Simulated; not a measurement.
The relaxed structure here is a generated cell of CoGe2: the first start was made by placing the elements on the sites of a structure type, and the end was not matched to a known phase here, so it may be hypothetical.

The end point of a relaxation of CoGe$_{2}$. Space group Pnma (No. 62), AFLOW prototype A2B_oP12_62_2c_c (C23, as in PbCl2). Calculation: r2SCAN (plane waves to 500 eV, PAW, scalar-relativistic).

```cif
data_Co4Ge8
_chemical_formula_sum 'Ge8 Co4'
_space_group_name_H-M_alt 'Pnma'
_space_group_IT_number 62
_space_group_name_Hall '-P 2ac 2n'
_cell_length_a 6.36531
_cell_length_b 3.48170
_cell_length_c 7.58235
_cell_angle_alpha 90.000
_cell_angle_beta 90.000
_cell_angle_gamma 90.000
loop_
_atom_site_label
_atom_site_type_symbol
_atom_site_symmetry_multiplicity
_atom_site_Wyckoff_symbol
_atom_site_fract_x
_atom_site_fract_y
_atom_site_fract_z
_atom_site_occupancy
Ge1 Ge 4 c 0.05137 0.25000 0.35051 1
Ge2 Ge 4 c 0.13810 0.25000 0.94557 1
Co1 Co 4 c 0.23742 0.75000 0.14965 1
```

```json
{
 "volume_per_atom": "14.00 Å³",
 "band_gap": "zero (metallic)",
 "Density of states at the Fermi level": "about 0.51 states/eV/atom (0.05 eV Fermi–Dirac broadening, 6×11×5 k-mesh)",
 "magnetic_moment": "net 0.16 μB/atom, ferromagnetic",
 "shortest_distances": "Co–Ge 2.38 Å; Ge–Ge 2.61 Å; Co–Co 3.48 Å",
 "k-mesh": "6×11×5"
}
```

Spin state reached: ferromagnetic (net 0.16 μB/atom), from parallel starting moments; other spin orders were not run from this start. r2SCAN tends to overstate moments in metals.

The run could not lose the symmetry of its start, so the end can be a saddle point.
